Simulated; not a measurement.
## Convergence notes, G0W0 on BeBr2 (fluorite)

BeBr2 built on the fluorite prototype, relaxed with r2SCAN; one-shot G0W0 without spin-orbit coupling. No spin polarisation and no zero-point or thermal motion; the cell was built from a prototype and may be hypothetical.

```
Be Br
1.0
     0.00000    3.23828    3.23828
     3.23828    0.00000    3.23828
     3.23828    3.23828    0.00000
Be Br
1 2
Direct
  0.00000 0.00000 0.00000
  0.25000 0.25000 0.25000
  0.75000 0.75000 0.75000
```

Gaps are read over the mesh points alone. G0W0 here is at a finite number of bands, screening cutoff and k mesh, not at the basis limit.
```csv
start,potentials,frequency model,mesh,empty bands,screening cutoff (eV),Kohn-Sham gap (eV),G0W0 gap (eV),rough cost
PBE,PAW,contour deformation,4×4×4,110,80,0.23,0.96,14 core-seconds
PBE,PAW,contour deformation,4×4×4,255,140,0.23,1.17,60 core-seconds
PBE,PAW,contour deformation,4×4×4,469,210,0.23,1.27,4 core-minutes
HSE06,PAW,contour deformation,4×4×4,255,140,1.08,1.60,2.7 core-minutes
LDA,PAW,contour deformation,4×4×4,255,140,0.18,1.11,60 core-seconds
r2SCAN,PAW,contour deformation,4×4×4,255,140,0.81,1.40,60 core-seconds
PBE,PAW,Godby-Needs pole,4×4×4,255,140,0.23,1.11,60 core-seconds
PBE,PAW,contour deformation,6×6×6,110,80,0.24,1.00,80 core-seconds
PBE,norm-conserving,contour deformation,4×4×4,255,140,0.25,1.09,4 core-minutes
```

Over the mesh points the PBE gap of 0.23 eV becomes a quasiparticle gap of 1.27 eV (X to Γ), a change of +1.04 eV. Renormalisation factors Z lie between 0.69 and 0.77.

Raising bands and cutoff together moves the gap by +0.21 eV (80 to 140 eV), then +0.10 eV (140 to 210 eV); the last step is still large, so the basis limit isn't reached. Starting from HSE06 (1.08 eV against PBE's 0.23 eV) gives 1.60 eV, +0.43 eV from G0W0@PBE at the same screening cutoff. Starting from LDA (0.18 eV against PBE's 0.23 eV) gives 1.11 eV, -0.06 eV from G0W0@PBE at the same screening cutoff. Starting from r2SCAN (0.81 eV against PBE's 0.23 eV) gives 1.40 eV, +0.23 eV from G0W0@PBE at the same screening cutoff. The Godby-Needs plasmon pole differs from contour deformation by -0.06 eV. A 6×6×6 mesh in place of 4×4×4 changes the opening over PBE by +0.03 eV (the gap on the mesh by +0.04 eV). Norm-conserving potentials (wave cutoff 1800 eV against 420 eV) shift the quasiparticle gap by -0.08 eV and the PBE gap by +0.02 eV. r2SCAN runs take a wave cutoff of 500 eV.

Hardware used for the timed runs behind this: 2 threads of Arm Neoverse V1. The hosts were shared with other jobs. The program was a development build.
